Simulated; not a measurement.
Here is the system:

BP:
```
CELL_PARAMETERS angstrom
      3.25972     0.00000     0.00000
     -1.62986     2.82300     0.00000
      0.00000     0.00000     6.94023
ATOMIC_POSITIONS crystal
  B  0.00000 0.50000 0.33333
  B  0.50000 0.50000 0.66667
  B  0.50000 0.00000 0.00000
  P  0.00000 0.50000 0.83333
  P  0.50000 0.50000 0.16667
  P  0.50000 0.00000 0.50000
```

This is the PBEsol-relaxed structure.

Q: All from PBEsol in a plane-wave PAW code, unless another level is named. Give the electronic character.

A: no gap, with almost no states at the Fermi level (zero-gap or semimetallic).

Q: Next, the formation energy from the elements (no fitted shifts)?

A: 0.012 eV/atom.

Q: Give the HSE06 gap on the PBEsol cell.

A: 0.54 eV (a hybrid on a coarse mesh can open a false gap in a semimetal).

Space group P6_422. The start of the workflow was typed in or built on a structure type; neither database checked (COD, Materials Project) lists it. It is not the phase usual at ambient conditions (space group No. 216). The PBEsol relaxation kept the symmetry of its start; of distortions, only those at the zone centre were tested. The references are the lowest solids computed at this level, not always the standard phases.

Potentials: the earlier of the program's two PAW sets. The files were generated under PBE; for other functionals the program regenerates the frozen cores, and for LDA and PBEsol the local potential too.
